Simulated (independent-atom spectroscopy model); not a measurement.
**X-ray reflectivity of CoSi₂ / B₄C / SiO₂**

Model calculation of the specular X-ray reflectivity by Parratt recursion with Névot-Croce roughness and Henke factors; no beam divergence or background; θ is the grazing angle of incidence, not 2θ. Photon energy 8047.8 eV; layers from the top.

| layer | density (g/cm³) | thickness (nm) | roughness of its top (nm) |
| --- | --- | --- | --- |
| CoSi₂ | 4.37 | 4.24 | 0.86 |
| B₄C | 2.27 | 5.66 | 0.57 |
| SiO₂ | 2.2 | substrate | 0.34 |

| θ (°) | log₁₀ R |
| --- | --- |
| 0.1 | -0.03 |
| 0.15 | -0.04 |
| 0.2 | -0.08 |
| 0.25 | -0.69 |
| 0.3 | -1.00 |
| 0.35 | -1.22 |
| 0.4 | -1.41 |
| 0.45 | -1.59 |
| 0.5 | -1.77 |
| 0.55 | -1.96 |
| 0.6 | -2.16 |
| 0.65 | -2.37 |
| 0.7 | -2.58 |
| 0.75 | -2.81 |
| 0.8 | -3.06 |
| 0.85 | -3.32 |
| 0.9 | -3.61 |
| 0.95 | -3.94 |
| 1 | -4.36 |
| 1.05 | -4.93 |
| 1.1 | -5.67 |
| 1.15 | -5.36 |
| 1.2 | -4.96 |
| 1.25 | -4.76 |
| 1.3 | -4.67 |
| 1.35 | -4.66 |
| 1.4 | -4.69 |
| 1.45 | -4.75 |
| 1.5 | -4.84 |
| 1.55 | -4.95 |
| 1.6 | -5.07 |
| 1.65 | -5.20 |
| 1.7 | -5.34 |
| 1.75 | -5.49 |
| 1.8 | -5.65 |
| 1.85 | -5.84 |
| 1.9 | -6.04 |
| 1.95 | -6.26 |
| 2 | -6.47 |
| 2.05 | -6.66 |

The reflectivity stays below one half from 0.25° on. Away from its ends the grid shows 1 minimum deeper than 0.02 in log₁₀ R, and log₁₀ R is -6.7 at 2.05°.
